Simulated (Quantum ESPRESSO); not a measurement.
```yaml
crystal:
  lattice:
    - [3.14088, 0.00000, 0.00000]
    - [0.00000, 3.14088, 0.00000]
    - [0.00000, 0.00000, 4.42384]
  atoms:
    - { symbol: Al, position: [0.50000, 0.50000, 0.50000] }
    - { symbol: Ga, position: [0.00000, 0.00000, 0.00000] }
    - { symbol: N, position: [0.50000, 0.00000, 0.73826] }
    - { symbol: N, position: [0.00000, 0.50000, 0.26174] }
```
The geometry is a computed Materials Project entry, not a measured one. It is AlGaN2 in P-4m2; whether this form has been observed was not checked. Stability against distortions was not tested.

A lattice sum over point charges, one formal value an element (Al +3, Ga +3, N -3), with no Sternheimer factor, costs far less than a self-consistent run. Taken along the main axis of each site's self-consistent tensor, it gives:

| site | V along that axis, point charges (a.u.) |
|---|---|
| Al (atom 1) | 0.021 |
| Ga (atom 2) | -0.017 |
| N (atoms 3, 4) | 0.019 |

**Question.** How do the values of a PBE PAW density (pw.x of a modified build of Quantum ESPRESSO, JTH datasets) with the all-electron reconstruction of Petrilli and co-workers compare?

**Answer.** 
| site | Vzz, PAW (a.u.) | PAW over point charges |
|---|---|---|
| Al | 0.046 | 2.2 |
| Ga | -0.098 | 5.7 |
| N | -0.198 | -10 |
Along that axis the sign differs on N.  Cores are frozen. Against all-electron runs on small test molecules, this scheme's |Vzz| missed by −7 % on Al, −8 % on Ga, under 1 % on N.
